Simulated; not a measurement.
Ba (nearly bcc (W type), Fmmm) under volume change, r²SCAN in a plane-wave PAW code, shape and atoms relaxed at each volume.

```
V (Å³/atom)  E − E(relaxed) (meV/atom)  P (GPa)
-----------  -------------------------  -------
59.253                             [?]      [?]
61.206                             7.3     0.60
63.160                             1.8     0.29
65.113                             0.0     0.01
67.066                             1.4    -0.24
69.020                             [?]      [?]
70.973                            12.5    -0.66
```

Task: Fill in the missing entries.

Result: 
- 69.020, E − E(relaxed) (meV/atom): 5.7
- 69.020, P (GPa): -0.46
- 59.253, E − E(relaxed) (meV/atom): 16.7
- 59.253, P (GPa): 0.94

Task: What does a third-order Birch–Murnaghan fit give for V₀, B₀ and B′?

Result: V₀ = 65.22 Å³/atom, B₀ = 8.7 GPa, B′ = 2.6.

The cell lies within 0.08 Å of space group Im-3m (bcc (W type)), so the lower symmetry may be a remainder of the relaxation. Symmetry was held in the r²SCAN relaxation. Scalar-relativistic: spin–orbit coupling is off unless named, which matters more the heavier the elements.

Potentials: the later of the program's two PAW sets.
